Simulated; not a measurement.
Values for one crystal, relaxed and computed with DFT-r²SCAN with PAW potentials; other levels are named.

```yaml
volume_per_atom: 17.96 Å³
band_gap: 6.26 eV (direct)
valence_band_maximum: at Γ
electron_effective_mass: 0.87 mₑ (isotropic)
Hole effective mass, band 2 of 3 at the edge: 3.4 along [100], 5.0 along [110], 4.3 along [111] (mₑ)
conduction_band_minimum: at Γ
Pressure derivative B′: 7.6
```

### Question
Which of these materials gives this?
A. Rb2TlAgF6, Fm-3m (Rb on 8c, Tl on 4a, Ag on 4b, F on 24e)
B. NaSbF6, Fm-3m (Na on 4b, Sb on 4a, F on 24e)
C. Rb2ZnF4, I4/mmm (Rb on 4e, Zn on 2a, F on 4e, F on 4c)
D. CrCdF6, R-3 (Cd on 3b, Cr on 3a, F on 18f)

### Answer
B, NaSbF6, Fm-3m (Na on 4b, Sb on 4a, F on 24e)

The first step of the workflow began from a Materials Project structure, measured or hypothetical; the Crystallography Open Database files this formula in space group No. 225, but the cells were not matched. Whether it is the stable phase at ambient conditions was not checked. Symmetry was held in the r²SCAN relaxation; its stability against distortions is not shown here. Scalar-relativistic: spin–orbit coupling is off unless named, which matters more the heavier the elements.

Potentials: the later of the program's two PAW sets.
